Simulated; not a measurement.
Bi:
```
Bi
1.0
    2.29152     1.32301     4.05515
   -2.29152     1.32301     4.05515
    0.00000    -2.64602     4.05515
Bi
2
Direct
  0.23366   0.23366   0.23366
  0.76634   0.76634   0.76634
```

Relaxed with PBE. Special points in fractions of this cell's reciprocal vectors: Γ (0.000, 0.000, 0.000); T (0.500, 0.500, 0.500); H2 (0.762, 0.238, 0.500); H0 (0.500, -0.238, 0.238); L (0.500, 0.000, 0.000); S0 (0.369, -0.369, 0.000); S2 (0.631, 0.000, 0.369); F (0.500, 0.000, 0.500).

Problem. List the band energies nearest the Fermi level at these points for PBE in a plane-wave PAW code.

Solution. In eV from the Fermi level; about four levels below and three above (degenerate sets whole), none deeper than 8.9 eV; points with the same levels are listed once.

| k | below | above |
|---|---|---|
| Γ | -7.64 -1.48 -1.09 -1.09 | 2.42 2.86 2.86 |
| T | -0.86 -0.52 -0.52 | 0.75 0.79 0.79 |
| H2 | -3.85 -3.75 -0.47 | 0.79 4.88 4.88 |
| L | -1.38 -1.13 -0.30 -0.20 | 0.53 1.09 7.31 |
| S0 | -4.11 -2.36 -2.33 | 2.75 2.95 4.82 |
| F | -4.42 -2.87 -2.68 | 2.43 4.68 5.27 |

Space group R-3m (A7 (α-As type)). The PBE relaxation kept the symmetry of its start. The Fermi level of a semimetal is unsure by some 0.05 eV on such meshes. Scalar-relativistic: spin–orbit coupling is off unless named, which matters more the heavier the elements.

Potentials: the earlier of the program's two PAW sets.
